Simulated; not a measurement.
Question: GaAs (wurtzite, P6_3mc) is relaxed with PBEsol in a plane-wave PAW code. What lattice parameters of the conventional cell result?

Answer: a = 3.988 Å, c = 6.573 Å.

Question: Give the free coordinates with the occupied sites.

Answer: In one choice of origin and axes:

```json
[
 {"atom": "Ga", "site": "2b", "symmetry": "3m.", "x": "0.3333", "y": "0.6667", "z": "0.0000"},
 {"atom": "As", "site": "2b", "symmetry": "3m.", "x": "0.3333", "y": "0.6667", "z": "0.3740"}
]
```

Question: Is it a metal or does it have a gap at this level?

Answer: A gap of 0.43 eV, direct.

The workflow started from a Materials Project entry (that database holds measured and hypothetical structures alike); the Crystallography Open Database copy checked does not list it. It is not the phase usual at ambient conditions (space group No. 216). The PBEsol relaxation kept the symmetry of its start; its stability against distortions is not shown here. Spin–orbit coupling is left out wherever it is not named.

Potentials: the later of the program's two PAW sets.
